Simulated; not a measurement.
# Acoustic Bragg mirrors: impedance contrast

An acoustic mirror alternates quarter-wave layers of high and low impedance; the larger the ratio, the fewer layers.

The reference row is bcc W. Each row is paired with the reference. Frequency 3.5 GHz, 2 pairs, polycrystalline averages.

Computed with a plane-wave PAW program. density: PBEsol, relaxed cell; longitudinal speed: PBEsol, elastic tensor, Hill average.

Definitions used: Z = ρ v_l; layer = v_l/4f; ratio = larger Z over smaller Z; isolation ≈ 20 × 2 × log₁₀(ratio), up to a constant set by the substrate.

```
crystal              density (g/cm³)  v_l (km/s)  impedance (MRayl)  quarter wave (nm)  impedance ratio  isolation (dB)
-------------------  ---------------  ----------  -----------------  -----------------  ---------------  --------------
bcc W, reference               19.45        5.23             101.72                374            1.000               0
ZrIr3 (Cu3Au type)             18.22        5.34              97.29                381            1.046               1
LaGa2 (P6/mmm, hP3)             6.67        4.71              31.42                336            3.237              20
ScAg (CsCl type)                6.56        4.54              29.78                324            3.416              21
```

Runs started from generated or typed cells of the structure named: bcc W. Whether these are the forms stable at ambient conditions was not checked: ZrIr3 (Cu3Au type); LaGa2 (P6/mmm, hP3); ScAg (CsCl type). Spin–orbit coupling is left out unless named.

The steps for ScAg (CsCl type):

- Z = 6.56 × 4.54 = 29.78 MRayl
- quarter wave: 4.54 km/s/(4 × 3.5 GHz) = 324 nm
- impedance ratio: larger of 29.78/101.72 and its inverse = 3.416
- isolation: 20 × 2 × log₁₀(3.416) = 21 dB

Arithmetic for bcc W:

- Z = 19.45 × 5.23 = 101.72 MRayl
- quarter wave: 5.23 km/s/(4 × 3.5 GHz) = 374 nm

By impedance ratio (highest first): ScAg (CsCl type) (3.416 ± 0.11), LaGa2 (P6/mmm, hP3) (3.237 ± 0.10), ZrIr3 (Cu3Au type) (1.046 ± 0.033). The ± follows from allowances picked for this note (density 1 %, longitudinal speed 3 %), carried to first order and added in quadrature, each row's own inputs moving alone; ≈ joins neighbours closer than their two ± added in quadrature.

Sputtered films are textured or amorphous and softer than these crystals; shear waves need a mirror of their own. Where several phases of a formula are at hand, those over 0.1 eV/atom above the lowest were not drawn (by r²SCAN where it compared them, else by the largest value; a layered or molecular lowest phase counts only with a dispersion term); other phases could lie lower still. Rows are a sample by related chemistry or structure, familiar materials first, kept where one row at least reaches a ratio of 2.5. Limits of the draw: impedance over 8 MRayl; for moduli and speeds, an anisotropy index under 2.5, no layered crystals; no unfamiliar magnets, and cubic perovskites only if shown or known to be stable. As a rule kept out of such tables: 4f compounds, open-shell compounds run without a Hubbard term, cells found unstable in the tests at hand, cells close to a higher symmetry, and runs set to a pressure or over 12 % in volume from the crystal's fullest run.
